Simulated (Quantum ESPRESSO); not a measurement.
Field gradients of CO$_{2}$ from a PBE PAW density (pw.x of a modified build of Quantum ESPRESSO, JTH datasets) with the all-electron reconstruction of Petrilli and co-workers. The input of pw.x:

```
&CONTROL
  calculation = 'scf'
  prefix = 'x'
  pseudo_dir = './pseudo'
  outdir = './out'
  tprnfor = .true.
/
&SYSTEM
  ibrav = 0
  nat = 12
  ntyp = 2
  ecutwfc = 45
  ecutrho = 180
  occupations = 'fixed'
  nbnd = 36
/
&ELECTRONS
  conv_thr = 1e-11
/
ATOMIC_SPECIES
C 12.011 C.GGA_PBE-JTH.UPF
O 15.999 O.GGA_PBE-JTH.UPF
CELL_PARAMETERS angstrom
    5.552040700000     0.000000000000     0.000000000000
    0.000000000000     5.552040700000     0.000000000000
    0.000000000000     0.000000000000     5.387128600000
ATOMIC_POSITIONS crystal
C      0.000000000000     0.000000000000     0.000000000000
C      0.500000000000     0.000000000000     0.500000000000
C      0.500000000000     0.500000000000     0.000000000000
C      0.000000000000     0.500000000000     0.500000000000
O      0.124218673400     0.118843909400     0.124886465000
O      0.875781326600     0.881156090600     0.875113535000
O      0.375781326600     0.881156090600     0.624886465000
O      0.624218673400     0.118843909400     0.375113535000
O      0.624218673400     0.381156090600     0.875113535000
O      0.375781326600     0.618843909400     0.124886465000
O      0.875781326600     0.618843909400     0.375113535000
O      0.124218673400     0.381156090600     0.624886465000
K_POINTS automatic
4 4 4 0 0 0
```
The cell was made here from a computed Materials Project entry: strained by -2 % along the cube axis and by +1 % across it, atoms relaxed (PBE without dispersion, pw.x of Quantum ESPRESSO, symmetry kept). The parent is CO2 in Pa-3; whether this form has been observed was not checked. Stability against distortions was not tested.

Vzz is the sum of three terms, each taken along its main axis: the smooth valence density, the ions (nucleus and frozen core) with the augmentation charges of all other spheres, and the all-electron minus smooth density in the atom's own sphere. The split hangs on the datasets.  Cores are frozen. Against all-electron runs on small test molecules, this scheme's |Vzz| missed by +9 % on C, −2 to +6 % on O.

```tsv
site	smooth valence density	ions and other spheres	own sphere	Vzz (a.u.)
C (atoms 1, 2, 3, 4)	-2.136	1.928	…	…
O (atoms 5, 6, 7, 8, 9, 10, …)	-0.568	0.807	…	…
```

Fill in the missing entries.


- C (atoms 1, 2, 3, 4), own sphere: -0.310
- C (atoms 1, 2, 3, 4), Vzz (a.u.): -0.518
- O (atoms 5, 6, 7, 8, 9, 10, …), own sphere: 0.486
- O (atoms 5, 6, 7, 8, 9, 10, …), Vzz (a.u.): 0.724
